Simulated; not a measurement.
A plane-wave DFT run (scalar-relativistic PAW potentials unless the input names others): input and command.

```yaml
crystal:
  lattice:
    - [-3.4212763408, 3.4212763408, 3.7310619889]
    - [3.4212763408, -3.4212763408, 3.7310619889]
    - [3.4212763408, 3.4212763408, -3.7310619889]
  atoms:
    - { symbol: Ba, position: [0.25, 0.25, 0.0] }
    - { symbol: Ba, position: [0.75, 0.75, 0.0] }
    - { symbol: Mg, position: [0.871643177, 0.371643177, 0.2432863541] }
    - { symbol: Mg, position: [0.128356823, 0.628356823, 0.7567136459] }
    - { symbol: Mg, position: [0.371643177, 0.128356823, 0.5] }
    - { symbol: Mg, position: [0.628356823, 0.871643177, 0.5] }
    - { symbol: "N", position: [0.3321998619, 0.8321998619, 0.1643997238] }
    - { symbol: "N", position: [0.6678001381, 0.1678001381, 0.8356002762] }
    - { symbol: "N", position: [0.8321998619, 0.6678001381, 0.5] }
    - { symbol: "N", position: [0.1678001381, 0.3321998619, 0.5] }
basis:
  ecutwfc: 420
kpoints:
  mp_grid: { grid: [1, 1, 1] }
hamiltonian:
  xc: pbesol
scf:
  occupations: { method: gaussian, width: 0.05 }
  max_iter: 60
output:
  forces: true
  eigenvalues: true
  stress: true
```

```bash
dft run input.yaml --threads 2 --pin off --max-ram 5120MiB --backend cpu --events-out ev --progress --plain --runs-dir out
```

Abridged log:
```
Pseudopotentials: kind: paw
Pseudopotential: Ba, paw, valence charge 10, recommended cutoff 420 eV (normal)
Pseudopotential: Mg, paw, valence charge 10, recommended cutoff 420 eV (normal)
Pseudopotential: N, paw, valence charge 5, recommended cutoff 420 eV (normal)
Functional definition: PBEsol
Crystal: 10 atoms, lattice volume = 174.690 Å³
Basis set: ecut = 420 eV, 3417 PW (Γ), exchange–correlation on 90×90×90 points (8 copies of the dense FFT grid, shifted against one another)
Bands: 50, of which v1, the nominal top of the filled ones, is band 40 counted from 1 (39 counted from 0)
Symmetry: 16 space group operations
Space group: I4/mcm (ITA 140), of the structure as read, at distance tolerance 5.6e-5 Å
k-points: 1
Initial density: superposition of atomic densities (neutral atoms: chi_scale 0, normalization atom), corrected by the library's trained network
Initial wavefunctions: pseudopotential atomic-orbital guess
Functional: x = pbesol(κ = 0.804, μ = 0.12345679), c = pbesol(β = 0.046)
SCF iter   1: F=—  HF=-20888.614028 eV  |F-HF|=—  |Δ(HF+E_count)|=         —  Δρ=1.34e-2  dr2=4.11e-1  ethr=1.77e-3  ⟨swp⟩=9.0  Hψ=258  notcnv=0  defer=1
SCF iter   2: F=—  HF=-20888.513601 eV  |F-HF|=—  |Δ(HF+E_count)|=   1.00e-1  Δρ=6.75e-3  dr2=1.23e-1  ethr=5.13e-4  ⟨swp⟩=3.0  Hψ=72  notcnv=0  defer=3
SCF iter   3: F=—  HF=-20888.474095 eV  |F-HF|=—  |Δ(HF+E_count)|=   3.95e-2  Δρ=1.43e-3  dr2=7.01e-3  ethr=1.53e-4  ⟨swp⟩=3.0  Hψ=70  notcnv=0  defer=4
SCF iter   4: F=—  HF=-20888.472774 eV  |F-HF|=—  |Δ(HF+E_count)|=   1.32e-3  Δρ=4.89e-4  dr2=5.84e-4  ethr=8.76e-6  ⟨swp⟩=2.0  Hψ=57  notcnv=0
automatic band count: iteration 4 solves 46 bands in place of 50: the levels show a gap, and the empty bands left out lie too high to hold charge; the band table lists the bands solved (type scf.n_extra_bands for more)
SCF iter   5: F=—  HF=-20888.472735 eV  |F-HF|=—  |Δ(HF+E_count)|=   3.85e-5  Δρ=8.40e-5  dr2=1.78e-5  ethr=7.31e-7  ⟨swp⟩=2.0  Hψ=61  notcnv=0
SCF iter   6: F=—  HF=-20888.472731 eV  |F-HF|=—  |Δ(HF+E_count)|=   4.21e-6  Δρ=2.07e-5  dr2=9.81e-7  ethr=2.22e-8  ⟨swp⟩=2.0  Hψ=86  notcnv=0
SCF iter   7: F=-20888.472731 eV  HF=-20888.472731 eV  |F-HF|=2.57e-8  |Δ(HF+E_count)|=   1.79e-7  Δρ=6.21e-6  dr2=3.68e-8  ethr=1.25e-10  ⟨swp⟩=7.0  Hψ=231  notcnv=0
SCF 1 converged in 7 iterations: F = -20888.472731 eV  dr2 = 3.68e-8
SCF converged after 7 iterations
Free energy (F): -20888.472731 eV
Harris-Foulkes:  -20888.472731 eV  (|F-HF|=2.57e-8)
Internal energy: -20888.472731 eV  (E = F + TS)
E sigma→0 (E₀):  -20888.472731 eV
Fermi energy:    8.039925 eV
--- Forces (eV/Å), atoms counted from 1 ---
  atom   1  Ba     0.00000000     0.00000000     0.00000000
  atom   2  Ba     0.00000000     0.00000000     0.00000000
  atom   3  Mg     0.50463659     0.50463659     0.00000000
  atom   4  Mg    -0.50463659    -0.50463659     0.00000000
  atom   5  Mg    -0.50463659     0.50463659     0.00000000
  atom   6  Mg     0.50463659    -0.50463659     0.00000000
  atom   7  N      1.36684303     1.36684303     0.00000000
  atom   8  N     -1.36684303    -1.36684303     0.00000000
  atom   9  N     -1.36684303     1.36684303     0.00000000
  atom  10  N      1.36684303    -1.36684303     0.00000000
--- Stress (GPa, compression-positive) ---
        4.160339       0.000000       0.000000
        0.000000       4.160339       0.000000
        0.000000       0.000000       2.212424
  P = ⅓ Tr σ = 3.5110 GPa (35.110 kbar)
```

**Question.** What is wrong with this input?

**Answer.** The fault is one k-point for a small cell (kpoints.mp_grid.grid: [6, 6, 6] → [1, 1, 1], the first being the value of the sound run). Setting it back cures it. The run converged all the same, with an energy at zero smearing 394 meV/atom above the reference's, pressure 3.51 GPa, largest force 1.933 eV/Å, gap on the mesh 1.09 eV, so convergence alone doesn't show that an input is right. A reference run from the same start on usual settings converged with pressure 0.00 GPa, largest force 0.001 eV/Å, gap on the mesh 1.29 eV.

Time: 0.53 s on 2 threads of AMD EPYC 9R45 96-Core Processor (Zen 5), with other jobs on the host, peak memory 0.42 GiB.